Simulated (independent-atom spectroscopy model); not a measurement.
## InCoO₃: ion backscattering

Material: InCoO₃, density 7.275 g/cm³ (from a DFT-relaxed cell). Calculated for a thin film: kinematic factor at the mean atomic weight, Rutherford cross section in the laboratory frame with L'Ecuyer screening, area = atoms × cross section. Energy loss, isotope splitting and nuclear resonances are left out, resolution is ideal, and atoms about as light as the ion give no peak.

Input settings:

```yaml
task: "rbs"
elements: ["In", "Co", "O"]
counts: [1, 1, 3]
density: 7.275   # g/cm^3
ion: "Li"
ion_energy: 2.0   # MeV
scattering_angle: 170   # deg
```

Conditions: 2 MeV ⁷Li ions, scattering angle 170°.

```
energy (keV)  assignment  relative intensity  kinematic factor  cross section (b/sr)
         309           O                 5.4            0.1544                 0.124
        1244          Co                30.0            0.6220                  2.08
        1569          In               100.0            0.7844                  6.96
```
